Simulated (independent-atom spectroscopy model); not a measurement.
**Microprobe k-ratios of CdWO₄**

Material: CdWO₄, density 7.998 g/cm³ (from a cell in the Crystallography Open Database). k-ratios are calculated against notional pure-element standards by Monte Carlo with 8000 tracks; absorption is included, secondary fluorescence is not, and H to Be give no line. Absorption of lines under 1 keV comes from tables that are poor there, so their k-ratios are uncertain by tens of per cent; lines near an edge of the matrix are ill-defined too.

Input settings:

```yaml
task: "epma"
elements: ["Cd", "W", "O"]
counts: [1, 1, 4]
density: 7.998   # g/cm^3
beam_energy: 10.0   # keV
take_off_angle: 52.5   # deg
```

Beam 10 keV at normal incidence, take-off angle 52.5°.

```
 line  mass share (%)  k-ratio  k / mass fraction  escaping fraction  mean depth (nm)
Cd Lα            31.2    0.285               0.91               0.90               99
 W Mα            51.0    0.429               0.84               0.86              110
 O Kα            17.8    0.113               0.64               0.38              130
```

Run: 0.41 s of CPU time on 1 thread of Intel(R) Xeon(R) Processor @ 2.60GHz (shared host), peak memory 0.87 GiB. The time includes the standards where they had not yet been cached.
